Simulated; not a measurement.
# NaYC4O10: a ladder of calculations

Cell of run 1: a Materials Project structure (computed, not necessarily an observed phase), atoms as given.

Space group P2_1 (No. 4); a = 6.4365, b = 11.6219, c = 6.4564 Å, β = 90.21°.

```csv
site,Wyckoff,site symmetry,x,y,z
Na,2a,1,0.8917,0.2369,0.0616
Y,2a,1,0.8412,0.4771,0.7322
C5,2a,1,0.3292,0.3863,0.8092
C7,2a,1,0.9387,0.5171,0.2443
C9,2a,1,0.8962,0.1867,0.5817
C11,2a,1,0.6247,0.7271,0.9276
O13,2a,1,0.5164,0.4149,0.8127
O15,2a,1,0.1857,0.4332,0.7061
O17,2a,1,0.0845,0.6043,0.2488
O19,2a,1,0.9424,0.4582,0.0795
O21,2a,1,0.8316,0.2807,0.6528
O23,2a,1,0.9360,0.1561,0.4023
O25,2a,1,0.4480,0.7531,0.8766
O27,2a,1,0.7417,0.6459,0.8645
O29,2a,1,0.8152,0.5031,0.3924
O31,2a,1,0.7426,0.7925,0.0763
```

One atom of each set is listed.

All runs are DFT with the program (plane waves and PAW, scalar-relativistic unless spin–orbit coupling is named, Γ-centred meshes, Fermi–Dirac smearing where given) in this cell.

Run 1: PBE, atoms as given; 420 eV, 3×2×3 k-points, smearing 0.02 eV.
Run 2: r2SCAN, atoms as given; 500 eV, 3×2×3 k-points, smearing 0.02 eV.
Run 3: PBE, gradients read without the response of the cores, atoms as given; 420 eV, 3×2×3 k-points, smearing 0.02 eV.

```tsv
run	O15 V_zz (η)	O19 V_zz (η)	O23 V_zz (η)	O25 V_zz (η)	O29 V_zz (η)
1	-12.34 (0.92)	-12.45 (0.95)	-11.84 (0.79)	-13.60 (0.41)	-12.92 (0.80)
2	-12.84 (0.93)	-12.83 (0.98)	-12.31 (0.81)	-14.09 (0.44)	-13.40 (0.82)
3	?	?	?	?	?
```

V_zz in 10²¹ V/m²; 5 of the 16 sets of like atoms are followed.

(1) Estimate the row of run 3.

Results:

(1) O15: -12.67 (0.93); O19: -12.79 (0.96); O23: -12.16 (0.80); O25: -13.97 (0.43); O29: -13.26 (0.81). It lies nearest to run 2, from whose tensors on these sites it differs by 0.23 at most (largest principal value of the difference, on O23). Taken one at a time, the functional (r2SCAN with its higher cutoff) moves the tensors on these sites by up to 0.58 (largest principal value of the change, on O23), the response of the cores by 0.38 (O19).

Without spin–orbit coupling (the program notes it for Y) the gradients can shift by some per cent, and by up to a factor of two, as the program warns. In runs 1, 2, 3 the atoms aren't at the calculated equilibrium (largest force 0.44, 1.1, 0.44 eV/Å).

Timing: 3 timed runs behind this (inputs of 32 atoms) took 68 s to 2.1 min of wall time each, on one thread of AMD EPYC 7R13 (Zen 3). Launch command: `dft run input.yaml --threads 1 --pin off --max-ram 2560MiB --backend cpu --events-out ev --progress --plain --runs-dir out`. The hosts were shared, so the times are rough. The program was a development build.
